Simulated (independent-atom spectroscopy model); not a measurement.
X-ray reflectivity of Pd / SrTiO₃

Calculated: specular X-ray reflectivity by Parratt recursion with Névot-Croce roughness and Henke factors; no beam divergence or background; θ is the grazing angle of incidence, not 2θ. Photon energy 8047.8 eV; layers from the top.

```
 layer  density (g/cm³)  thickness (nm)  roughness of its top (nm)
    Pd            10.55            51.9                       0.88
SrTiO₃             5.12       substrate                       0.68
```

```tsv
θ (°)	log₁₀ R
0.07	-0.01
0.09	-0.02
0.11	-0.02
0.13	-0.02
0.15	-0.03
0.17	-0.03
0.19	-0.04
0.21	-0.04
0.23	-0.05
0.25	-0.06
0.27	-0.06
0.29	-0.07
0.31	-0.08
0.33	-0.09
0.35	-0.11
0.37	-0.12
0.39	-0.15
0.41	-0.20
0.43	-0.30
0.45	-0.50
0.47	-0.74
0.49	-0.88
0.51	-1.12
0.53	-1.14
0.55	-1.41
0.57	-1.43
0.59	-1.48
0.61	-1.80
0.63	-1.70
0.65	-1.75
0.67	-2.11
0.69	-2.00
0.71	-1.95
0.73	-2.30
0.75	-2.38
0.77	-2.17
0.79	-2.36
0.81	-2.76
0.83	-2.50
0.85	-2.43
0.87	-2.80
0.89	-3.00
0.91	-2.67
0.93	-2.73
0.95	-3.23
0.97	-3.17
0.99	-2.88
1.01	-3.04
1.03	-3.61
1.05	-3.34
1.07	-3.10
1.09	-3.34
1.11	-3.96
1.13	-3.53
1.15	-3.33
1.17	-3.62
1.19	-4.29
1.21	-3.74
1.23	-3.56
1.25	-3.88
```

The reflectivity stays below one half from 0.45° on. Away from its ends the grid shows 9 minima deeper than 0.02 in log₁₀ R, and log₁₀ R is -3.9 at 1.25°.
